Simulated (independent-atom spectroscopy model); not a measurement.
**X-ray fluorescence of Ba₂FeMoO₆**

Material: Ba₂FeMoO₆, density 6.606 g/cm³ (from a cell in the Crystallography Open Database). Calculated with the Sherman equation for a thick sample under monochromatic light: primary fluorescence only, ideal detector. Only a fixed set of main lines is modelled (Kα, Kβ; from Sc Lℓ, Lη, Lα, Lβ1-4,6,15, Lγ1-3; from Gd Mα and Mβ, which are rough), and Siegbahn partners within 80 eV are merged at their weighted mean. Lines under 1 keV or 0.3 % are left out.

Conditions: 17.479 keV photons, incidence 90°, take-off 30° from the surface.

| energy (keV) | assignment | relative intensity | depth (μm) |
| --- | --- | --- | --- |
| 2.293 | Mo Lα1,2 | 1.7 | 0.62 |
| 2.395 | Mo Lβ1 | 0.63 | 0.69 |
| 2.467 | Mo Lβ3,4 | 0.41 | 0.74 |
| 3.954 | Ba Lℓ | 2.1 | 1.6 |
| 4.331 | Ba Lη | 1.1 | 2.0 |
| 4.465 | Ba Lα1,2 | 73.6 | 2.2 |
| 4.827 | Ba Lβ1 | 52.3 | 2.6 |
| 4.897 | Ba Lβ3,4 | 31.6 | 2.7 |
| 4.994 | Ba Lβ6 | 0.84 | 2.8 |
| 5.157 | Ba Lβ2,15 | 16.6 | 3.1 |
| 5.531 | Ba Lγ1 | 6.2 | 1.9 |
| 5.804 | Ba Lγ2,3 | 4.6 | 1.7 |
| 6.400 | Fe Kα1,2 | 100.0 | 2.0 |
| 7.058 | Fe Kβ1,3 | 17.1 | 2.5 |

The depth is the 1/e sampling depth of each line in this geometry.

Problem. How do the shares of the listed intensity compare with the atomic fractions?

Solution. Ba: 61.2 % of the intensity, 20.0 % of the atoms; Fe: 37.9 % of the intensity, 10.0 % of the atoms; Mo: 0.9 % of the intensity, 10.0 % of the atoms. Excitation, fluorescence yield and absorption in the matrix differ from line to line. No peak is listed for O (not excited, outside the range or under the cut).
